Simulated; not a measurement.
YN:
```xyz
2
Lattice="0.0000 2.4530 2.4530 2.4530 0.0000 2.4530 2.4530 2.4530 0.0000" Properties=species:S:1:pos:R:3 pbc="T T T"
Y      2.4530     2.4530     2.4530
N      0.0000     0.0000     0.0000
```

Relaxed with PBE. Special points in fractions of this cell's reciprocal vectors: Γ (0.000, 0.000, 0.000); X (0.500, 0.000, 0.500); U (0.625, 0.250, 0.625); K (0.375, 0.375, 0.750); L (0.500, 0.500, 0.500); W (0.500, 0.250, 0.750).

List the band energies nearest the valence-band maximum at these points for DFT-PBE with PAW potentials.

In eV from the valence-band maximum; about four levels below and three above (degenerate sets whole), none deeper than 8.9 eV; points with the same levels are listed once.

```tsv
k	below	above
Γ	0.00 0.00 0.00	3.13 3.13 3.13
X	-1.52 -0.40 -0.40	0.21 6.79 7.12
U	-2.18 -1.60 -1.30	2.45 6.21 6.98
L	-4.03 -2.22 -2.22	5.64 6.31 6.31
W	-2.13 -1.55 -1.55	3.98 3.98 7.21
```

Space group Fm-3m (rock salt). The cell was relaxed with PBE under the symmetry of its start. No spin polarisation was allowed. Scalar-relativistic: spin–orbit coupling is off unless named, which matters more the heavier the elements.

Potentials: the later of the program's two PAW sets.
